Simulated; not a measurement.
Input:

ZnO:
```xyz
2
Lattice="0.0000 2.1371 2.1371 2.1371 0.0000 2.1371 2.1371 2.1371 0.0000" Properties=species:S:1:pos:R:3 pbc="T T T"
Zn     2.1371     2.1371     2.1371
O      0.0000     0.0000     0.0000
```

This is the HSE06-relaxed structure.

### Question
All from HSE06 (plane waves, PAW), unless another level is named. Estimate the smallest direct gap on the standard path.

### Answer
3.92 eV.

### Question
Predict the band gap.

### Answer
2.71 eV (indirect).

### Question
Next, the conduction-band minimum?

### Answer
at Γ.

Space group Fm-3m (rock salt). This is a known high-pressure phase of the composition, computed here at zero pressure and temperature. Symmetry was held in the HSE06 relaxation; its stability against distortions is not shown here. The hybrid was solved on a coarse mesh, the path and, where they were found, the r²SCAN edge points; its band edges are the extreme levels among these.

Potentials: the later of the program's two PAW sets.
